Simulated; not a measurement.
## Property card for CsCl

CsCl:
```cif
data_Cl4Cs4
_chemical_formula_sum 'Cs4 Cl4'
_space_group_name_H-M_alt 'Fm-3m'
_space_group_IT_number 225
_space_group_name_Hall '-F 4 2 3'
_cell_length_a 6.73657
_cell_length_b 6.73657
_cell_length_c 6.73657
_cell_angle_alpha 90.000
_cell_angle_beta 90.000
_cell_angle_gamma 90.000
loop_
_atom_site_label
_atom_site_type_symbol
_atom_site_symmetry_multiplicity
_atom_site_Wyckoff_symbol
_atom_site_fract_x
_atom_site_fract_y
_atom_site_fract_z
_atom_site_occupancy
Cs1 Cs 4 a 0.00000 0.00000 0.00000 1
Cl1 Cl 4 b 0.50000 0.50000 0.50000 1
```
(The calculation used a cell of 2 atoms; values per cell refer to that cell.)

Space group Fm-3m (No. 225), rock salt; conventional cell a = b = c = 6.737 Å, α = β = γ = 90.00°.

Method: DFT-LDA with PAW potentials. Geometry: relaxed at this level of theory. Other levels are named where they apply.

### Cell and energy

* **Volume per atom**: 38.21 Å³
* **Density**: 3.66 g/cm³
* **Formation energy from the elements (no fitted shifts)**: -2.00 eV/atom

### Electronic structure

Band gap: 4.73 eV (indirect)
Valence-band maximum: at X
Conduction-band minimum: at Γ
Smallest direct gap on the standard path: 4.88 eV
Electron effective mass: 0.38 mₑ (isotropic)
Hole effective mass: 0.56, 8.1, 8.1 mₑ (principal values)

### Mechanics

- Bulk modulus (Birch–Murnaghan fit): 19.4 GPa
- Pressure derivative B′: 5.3

The workflow started from a Materials Project entry (that database holds measured and hypothetical structures alike); the Crystallography Open Database files this formula in space group No. 225, but the cells were not matched. It is not the phase usual at ambient conditions (space group No. 221). Symmetry was held in the LDA relaxation; whether a distortion lowers the energy is not shown. The references are the lowest solids computed at this level, not always the standard phases (solids in place of the gases). Scalar-relativistic: spin–orbit coupling is off unless named, which matters more the heavier the elements.

Potentials: the earlier of the program's two PAW sets. The files were generated under PBE; for other functionals the program regenerates the frozen cores, and for LDA and PBEsol the local potential too.
